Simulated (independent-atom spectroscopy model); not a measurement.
Calculated for a thin film: kinematic factor at the mean atomic weight, Rutherford cross section in the laboratory frame with L'Ecuyer screening, area = atoms × cross section. Energy loss, isotope splitting and nuclear resonances are left out, resolution is ideal, and atoms about as light as the ion give no peak. Conditions: 0.1 MeV ¹H ions, scattering angle 150°.

Q: Which composition gives this spectrum?

```tsv
energy (keV)	relative intensity
70.6	1.0
96.0	100.0
```

In this model the signal per atom, relative to the largest, is 0.0157 for the peak at 70.6, 1.00 for the peak at 96.0.

A. Nb₃B₂
B. Nb₃B₄
C. Nb₂B₃
D. Nb₅B₆

A: A. Assignments: 70.6 B, 96.0 Nb. Intensity over signal per atom gives B 1.0/0.0157 ≈ 67, Nb 100.0/1.00 ≈ 100, in the ratio 2 : 3.
